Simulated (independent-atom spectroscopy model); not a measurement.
# Microprobe k-ratios of BaLiF₃

Material: BaLiF₃, density 5.268 g/cm³ (from a DFT-relaxed cell). Simulated microprobe data: single-scattering Monte Carlo (8000 tracks, Dirac elastic cross sections, Joy-Luo stopping), k-ratios against notional pure-element standards, absorption on the way out, no fluorescence or Coster-Kronig feeding. H to Be give no line. Absorption of lines under 1 keV comes from tables that are poor there, so their k-ratios are uncertain by tens of per cent; lines near an edge of the matrix are ill-defined too.

Beam 10 keV at normal incidence, take-off angle 52.5°.

```csv
line,mass share (%),k-ratio,k / mass fraction,escaping fraction,mean depth (nm)
Ba Lα,68.2,0.578,0.85,0.98,120
F Kα,28.3,0.306,1.08,0.77,190
```

Run: 0.54 s of CPU time on 1 thread of Intel(R) Xeon(R) Processor @ 2.60GHz (shared host), peak memory 0.87 GiB. The time includes the standards where they had not yet been cached.
